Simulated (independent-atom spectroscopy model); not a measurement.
Calculated with the Sherman equation for a thick sample under monochromatic light: primary fluorescence only, ideal detector. Only a fixed set of main lines is modelled (Kα, Kβ; from Sc Lℓ, Lη, Lα, Lβ1-4,6,15, Lγ1-3; from Gd Mα and Mβ, which are rough), and Siegbahn partners within 80 eV are merged at their weighted mean. Lines under 1 keV or 0.3 % are left out. Conditions: 22.163 keV photons, incidence 30°, take-off 60° from the surface.

Question: Every element of the compound shows at least one peak. Which elements are present, and in what ratio?

```tsv
energy (keV)	relative intensity
5.546	0.39
6.269	11.9
6.940	2.3
6.977	9.2
7.097	3.4
7.367	2.7
8.105	1.2
8.413	0.93
11.208	100.0
12.494	18.1
12.652	1.0
```

Answer: Tb₂Se₃. Assignments: 5.546 Tb Lℓ, 6.269 Tb Lα1,2, 6.940 Tb Lβ4, 6.977 Tb Lβ1, 7.097 Tb Lβ3, 7.367 Tb Lβ2,15, 8.105 Tb Lγ1, 8.413 Tb Lγ2,3, 11.208 Se Kα1,2, 12.494 Se Kβ1,3, 12.652 Se Kβ2. In a thick sample the intensity ratios also depend on absorption in the matrix, so the composition follows only by matching a full calculation.
